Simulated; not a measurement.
HfO$_{2}$ (P2_1/c), relaxed with r²SCAN (plane waves, PAW): a = 5.1152 Å, b = 5.1808 Å, c = 5.2981 Å, α = γ = 90.00°, β = 99.47°.

- gap (eV) = 4.60
- ΔH_f (eV/atom) = -3.77

**Question.** The same phase is relaxed and computed with PBE in the same code. What are the cell and these values now?

**Answer.** a = 5.162 Å, b = 5.212 Å, c = 5.353 Å, α = 90.00°, β = 99.66°, γ = 90.00°.

- gap (eV) = 4.04
- ΔH_f (eV/atom) = -3.44

All cells were relaxed under the symmetry of their starts (and spin orders); stability against distortions was not tested throughout. Rows with no word on spin ran without spin polarisation. Spin–orbit coupling is left out wherever it is not named.

Potentials: the earlier of the program's two PAW sets.

The program is a plane-wave DFT code.

Formation energies count from the lowest solids of the elements computed at the same level, not from gases.
